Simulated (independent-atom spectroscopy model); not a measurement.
NaScSe₂: microprobe k-ratios

Material: NaScSe₂, density 4.085 g/cm³ (from a cell in the Crystallography Open Database). Simulated microprobe data: single-scattering Monte Carlo (8000 tracks, Dirac elastic cross sections, Joy-Luo stopping), k-ratios against notional pure-element standards, absorption on the way out, no fluorescence or Coster-Kronig feeding. H to Be give no line.

Input settings:

```yaml
task: "epma"
elements: ["Na", "Sc", "Se"]
counts: [1, 1, 2]
density: 4.085   # g/cm^3
beam_energy: 15.0   # keV
take_off_angle: 40   # deg
```

Beam 15 keV at normal incidence, take-off angle 40°.

```tsv
line	mass share (%)	k-ratio	k / mass fraction	escaping fraction	mean depth (nm)
Na Kα	10.2	0.0768	0.75	0.54	460
Sc Kα	19.9	0.201	1.01	0.91	380
Se Lα	69.9	0.591	0.85	0.66	450
```

Run: 0.68 s of CPU time on 1 thread of Intel(R) Xeon(R) Processor @ 2.60GHz (shared host), peak memory 0.87 GiB. The time includes the standards where they had not yet been cached.
